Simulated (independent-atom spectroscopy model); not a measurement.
Angle-resolved photoemission from 0.32 nm AlN on InP

Simulated: angle-resolved photoelectron peak ratio of a uniform film on a substrate, with effective attenuation lengths from TPP-2M inelastic mean free paths (nominal band gaps) corrected for elastic scattering by the single-scattering albedo, Dirac-Hartree-Slater cross sections, magic-angle geometry in the dipole approximation. Angles are from the surface normal. Film AlN (3 g/cm³) on InP (4.81 g/cm³), photon energy 9251.7 eV, peaks Al 1s (film) and In 2p3/2 (substrate).

Attenuation lengths: 12.6 nm for the film peak in the film, 9.44 nm for the substrate peak in the film and 8.48 nm in the substrate.

The ratio is R = R∞·[1 − exp(−d/(L_f cos θ))]/exp(−d/(L_s cos θ)), with L_f and L_s the first two lengths and R∞ = 0.4052 the ratio of the bulk signals, which holds the third.

| emission angle (°) | film/substrate ratio |
| --- | --- |
| 0 | 0.0105 |
| 10 | 0.0107 |
| 20 | 0.0112 |
| 30 | 0.0122 |
| 40 | 0.0138 |
| 45 | 0.0150 |
| 50 | 0.0166 |
| 55 | 0.0186 |
